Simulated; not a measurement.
Question: K₂Se (anti-fluorite, Fm-3m) is relaxed with plane-wave PAW PBE. What lattice parameters of the conventional cell result?

Answer: a = 7.746 Å.

Question: Is it a metal or does it have a gap at this level?

Answer: A gap of 2.09 eV, indirect.

The workflow started from a Materials Project entry (that database holds measured and hypothetical structures alike); the Crystallography Open Database files this formula in space group No. 225, but the cells were not matched. Whether it is the stable phase at ambient conditions was not checked. The cell was relaxed with PBE under the symmetry of its start; its stability against distortions is not shown here. Scalar-relativistic: spin–orbit coupling is off unless named, which matters more the heavier the elements.

Potentials: the later of the program's two PAW sets.
